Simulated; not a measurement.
A starting guess for ZrS$_{2}$:

```yaml
crystal:
  lattice:
    - [5.92808, 0.00000, 0.00000]
    - [0.00000, 5.92808, 0.00000]
    - [0.00000, 0.00000, 3.81771]
  atoms:
    - { symbol: Zr, position: [0.00000, 0.00000, 0.00000] }
    - { symbol: Zr, position: [0.50000, 0.50000, 0.50000] }
    - { symbol: S, position: [0.30496, 0.30496, 0.00000] }
    - { symbol: S, position: [0.80496, 0.19504, 0.50000] }
    - { symbol: S, position: [0.19504, 0.80496, 0.50000] }
    - { symbol: S, position: [0.69504, 0.69504, 0.00000] }
```

What pressure and largest force component does plane-wave PAW PBE find here?

4.5 GPa and 0.19 eV/Å.

Cell and atoms are relaxed under the start's symmetry. What changes?

The volume grows by 4.9 % and the energy changes by -26 meV/atom; space group P4_2/mnm. Structure at the end of this first relaxation, on a coarse k-mesh:
```yaml
crystal:
  lattice:
    - [6.14325, 0.00000, 0.00000]
    - [0.00000, 6.14325, 0.00000]
    - [0.00000, 0.00000, 3.72802]
  atoms:
    - { symbol: Zr, position: [0.00000, 0.00000, 0.00000] }
    - { symbol: Zr, position: [0.50000, 0.50000, 0.50000] }
    - { symbol: S, position: [0.30225, 0.30225, 0.00000] }
    - { symbol: S, position: [0.80225, 0.19775, 0.50000] }
    - { symbol: S, position: [0.19775, 0.80225, 0.50000] }
    - { symbol: S, position: [0.69775, 0.69775, 0.00000] }
```

A made-up cell: these elements were put on the sites of a structure type; neither database checked (COD, Materials Project) lists it. Whether it is the stable phase at ambient conditions was not checked. The PBE relaxation kept the symmetry of its start; whether a distortion lowers the energy is not shown. No spin polarisation was allowed.

Potentials: the later of the program's two PAW sets.
